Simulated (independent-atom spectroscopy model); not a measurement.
Calculated for a thin film: kinematic factor at the mean atomic weight, Rutherford cross section in the laboratory frame with L'Ecuyer screening, area = atoms × cross section. Energy loss, isotope splitting and nuclear resonances are left out, resolution is ideal, and atoms about as light as the ion give no peak. Conditions: 2 MeV ⁴He ions, scattering angle 170°.

**Question.** Which composition gives this spectrum?

```tsv
energy (keV)	relative intensity
505	1.1
1105	3.2
1685	100.0
```

In this model the signal per atom, relative to the largest, is 0.0172 for the peak at 505, 0.0971 for the peak at 1105, 1.00 for the peak at 1685.

A. Nb₂AlC
B. Nb₄AlC₃
C. Nb₃Al₂C
D. Nb₃AlC₂

**Answer.** D. Assignments: 505 C, 1105 Al, 1685 Nb. Intensity over signal per atom gives C 1.1/0.0172 ≈ 67, Al 3.2/0.0971 ≈ 33, Nb 100.0/1.00 ≈ 100, in the ratio 2 : 1 : 3.
